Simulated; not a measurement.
According to DFT-r²SCAN with PAW potentials, SiNi₂ in the hexagonal phase (P6_3/mmc; Si on 2d, Ni on 2c, Ni on 2a) relaxes to a = 3.870 Å, c = 4.927 Å. Its formation energy from the elements is -46 kJ/mol of atoms, with no fitted shifts.

Electronic character: metallic (no gap).

The bulk modulus is 224 GPa. Bader charges are Si +0.60, Ni -0.58 to -0.02 e.

The workflow started from a Materials Project entry (that database holds measured and hypothetical structures alike); the Crystallography Open Database files this formula in space group No. 194, but the cells were not matched. Its standing as an ambient phase is unchecked. The r²SCAN relaxation kept the symmetry of its start; its stability against distortions is not shown here. The run is not spin-polarised. The references are the lowest solids computed at this level, not always the standard phases.

Potentials: the later of the program's two PAW sets.
